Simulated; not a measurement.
The relaxed structure here is a generated cell of TiAl3: the first start was made by a random draw of sites in a space group, and the end was not matched to a known phase here, so it may be hypothetical. Known forms of TiAl3 include space group No. 139.

A relaxed structure of TiAl$_{3}$. Space group Pmma (No. 51). Level of theory: r2SCAN (plane waves to 500 eV, PAW, scalar-relativistic).

```cif
data_Al6Ti2
_chemical_formula_sum 'Al6 Ti2'
_space_group_name_H-M_alt 'P 1'
_space_group_IT_number 1
_cell_length_a 3.91755
_cell_length_b 3.95517
_cell_length_c 8.17864
_cell_angle_alpha 90.000
_cell_angle_beta 90.000
_cell_angle_gamma 90.000
loop_
_space_group_symop_operation_xyz
  'x, y, z'
loop_
_atom_site_label
_atom_site_type_symbol
_atom_site_fract_x
_atom_site_fract_y
_atom_site_fract_z
_atom_site_occupancy
Al1 Al 0.25000 0.00000 0.62951 1
Al2 Al 0.75000 0.00000 0.37049 1
Al3 Al 0.75000 0.50000 0.11581 1
Al4 Al 0.25000 0.50000 0.88419 1
Al5 Al 0.75000 0.50000 0.62403 1
Al6 Al 0.25000 0.50000 0.37597 1
Ti1 Ti 0.25000 0.00000 0.13629 1
Ti2 Ti 0.75000 0.00000 0.86371 1
```

```yaml
volume_per_atom: 15.84 Å³
band_gap: zero (metallic)
Density of states at the Fermi level: about 0.44 states/eV/atom (0.05 eV Fermi–Dirac broadening, 12×12×6 k-mesh)
shortest_distances: Al–Al 2.72 Å; Al–Ti 2.74 Å; Ti–Ti 2.97 Å
k-mesh: 12×12×6
```

Band energies at high-symmetry points (eV from the Fermi level; labels of this space group; no spin-orbit coupling), from −5 eV up to 1.5 eV:

| point | energies |
|---|---|
| Γ | -2.96 -2.65 -2.46 -2.38 -1.98 -1.82 -0.92 -0.73 -0.68 -0.61 -0.10 0.23 0.30 1.19 |
| X | -1.51 -1.51 -1.40 -1.40 -0.83 -0.83 -0.40 -0.40 |
| S | -4.11 -4.11 -3.71 -3.71 -2.20 -2.20 -0.32 -0.32 0.90 0.90 |
| Y | -4.85 -2.22 -2.00 -2.00 -0.88 -0.36 0.68 0.80 0.87 0.91 1.21 1.24 1.32 |
| Z | -2.52 -2.32 -2.12 -1.99 -0.94 -0.82 -0.69 -0.61 -0.58 -0.53 0.31 0.75 1.17 1.39 |
| U | -4.01 -4.01 -3.21 -3.21 -1.63 -1.63 -0.41 -0.41 0.13 0.13 1.15 1.15 |
| R | -4.15 -4.15 -2.80 -2.80 -1.65 -1.65 -1.31 -1.31 0.31 0.31 |
| T | -4.86 -3.83 -3.51 -2.43 -1.89 -0.81 -0.44 -0.40 0.42 0.85 1.10 1.30 1.38 |

No spin polarisation in the result.

The run could not lose the symmetry of its start: the end is stationary, and may be a saddle point rather than a minimum.
